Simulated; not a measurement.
One crystal and one scan (energy against volume) at two levels, PBE (plane waves to 420 eV, PAW, scalar-relativistic) and PBEsol (plane waves to 420 eV, PAW, scalar-relativistic), each from its own relaxed cell and on its own mesh. The cell shown is that of PBE.

SnS (rock salt)

```yaml
crystal:
  lattice:
    - [0.00000, 2.92437, 2.92437]
    - [2.92437, 0.00000, 2.92437]
    - [2.92437, 2.92437, 0.00000]
  atoms:
    - { symbol: Sn, position: [0.50000, 0.50000, 0.50000] }
    - { symbol: S, position: [0.00000, 0.00000, 0.00000] }
```

The volume is varied about the relaxed value V₀ at fixed cell shape. Symmetry pins the atoms to their sites.

E stands for the smeared free energy. SnS was relaxed with its symmetry unable to fall. The relaxation of SnS began in P3_121 and ended in this group. This is one of several known forms of SnS; the measured ambient cells at hand have space group No. 62. Percentages come from the unrounded values. Both scans cover V/V₀ from 0.840 to 1.160.

Results of PBE:

- Lattice constant a (Å): 5.849
- Pressure at the smallest volume (GPa): 13.3
- Energy cost of the largest compression (meV/atom): 144
- Energy cost of the largest expansion (meV/atom): 83
- Bulk modulus B₀ (third-order Birch-Murnaghan fit) (GPa): 53.7
- Pressure for 5 % compression (fit) (GPa): 3.1

Estimate the PBEsol values.


| quantity | PBEsol | PBE − PBEsol |
|---|---|---|
| Lattice constant a (Å) | 5.744 | +0.105 (+1.8 %) |
| Pressure at the smallest volume (GPa) | 15.0 | -1.7 (-11 %) |
| Energy cost of the largest compression (meV/atom) | 152 | -8 (-6 %) |
| Energy cost of the largest expansion (meV/atom) | 89 | -6 (-7 %) |
| Bulk modulus B₀ (third-order Birch-Murnaghan fit) (GPa) | 60.3 | -6.6 (-11 %) |
| Pressure for 5 % compression (fit) (GPa) | 3.4 | -0.3 (-11 %) |

PBE gives the higher value for: lattice constant a. PBE gives the lower value for: pressure at the smallest volume; energy cost of the largest compression; energy cost of the largest expansion; bulk modulus B₀; pressure for 5 % compression. (PBE) At this level the bands of SnS touch or barely overlap.

(A scan under strain: stresses follow from slopes of the energy per volume, elastic moduli from its curvatures.)
